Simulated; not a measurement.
MgSe:
```
CELL_PARAMETERS angstrom
      0.00000     2.73607     2.73607
      2.73607     0.00000     2.73607
      2.73607     2.73607     0.00000
ATOMIC_POSITIONS crystal
  Mg 0.50000 0.50000 0.50000
  Se 0.00000 0.00000 0.00000
```

Relaxed with r²SCAN. Special points in fractions of this cell's reciprocal vectors: Γ (0.000, 0.000, 0.000); X (0.500, 0.000, 0.500); U (0.625, 0.250, 0.625); K (0.375, 0.375, 0.750); L (0.500, 0.500, 0.500); W (0.500, 0.250, 0.750).

Task: List the band energies nearest the valence-band maximum at these points for r²SCAN in a plane-wave PAW code.

Result: In eV from the valence-band maximum; about four levels below and three above (degenerate sets whole), none deeper than 8.9 eV; points with the same levels are listed once.

| k | below | above |
|---|---|---|
| Γ | 0.00 0.00 0.00 | 3.44 8.03 8.03 8.03 |
| X | -4.26 -1.79 -1.79 | 2.48 4.56 12.75 |
| U | -3.76 -3.28 -1.44 | 3.69 6.91 9.66 |
| L | -4.91 -0.60 -0.60 | 4.52 6.72 6.72 |
| W | -3.30 -3.30 -2.47 | 5.15 7.72 8.24 8.24 |

Space group Fm-3m (rock salt). Symmetry was held in the r²SCAN relaxation. Scalar-relativistic: spin–orbit coupling is off unless named, which matters more the heavier the elements.

Potentials: the later of the program's two PAW sets.
